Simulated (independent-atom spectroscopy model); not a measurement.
**Electron backscattering and penetration of Ho₃Se₃N**

Material: Ho₃Se₃N, density 7.402 g/cm³ (from a DFT-relaxed cell). Monte Carlo simulation with 6000 electron tracks, free-atom Dirac elastic cross sections and the Joy-Luo stopping power; no straggling, secondaries or channelling.

Beam tilt 30° from the normal.

```
beam (keV)  backscatter coefficient  mean exit energy / beam energy  depth holding 99 % of tracks (nm)  median deposition depth (nm)  radius holding 90 % of exits (nm)
         3                     0.42                            0.73                                 74                            20                                 36
         5                     0.43                            0.74                                160                            42                                 78
         7                     0.44                            0.75                                250                            70                                130
```

Run: 0.42 s of CPU time on 1 thread of Intel(R) Xeon(R) Processor @ 2.60GHz (shared host), peak memory 0.87 GiB.
